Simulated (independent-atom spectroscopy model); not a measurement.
ErBiRh: ion backscattering

Material: ErBiRh, density 12.169 g/cm³ (from a DFT-relaxed cell). Calculated for a thin film: kinematic factor at the mean atomic weight, Rutherford cross section in the laboratory frame with L'Ecuyer screening, area = atoms × cross section. Energy loss, isotope splitting and nuclear resonances are left out, resolution is ideal, and atoms about as light as the ion give no peak.

Conditions: 2.3 MeV ⁴He ions, scattering angle 170°.

```tsv
energy (keV)	assignment	relative intensity	kinematic factor	cross section (b/sr)
1971	Rh	29.6	0.8569	1.99
2092	Er	67.3	0.9094	4.54
2132	Bi	100.0	0.9268	6.74
```

Problem. How do the shares of the listed intensity compare with the atomic fractions?

Solution. Bi: 50.8 % of the intensity, 33.3 % of the atoms; Er: 34.2 % of the intensity, 33.3 % of the atoms; Rh: 15.0 % of the intensity, 33.3 % of the atoms. The Rutherford cross section grows roughly as Z².
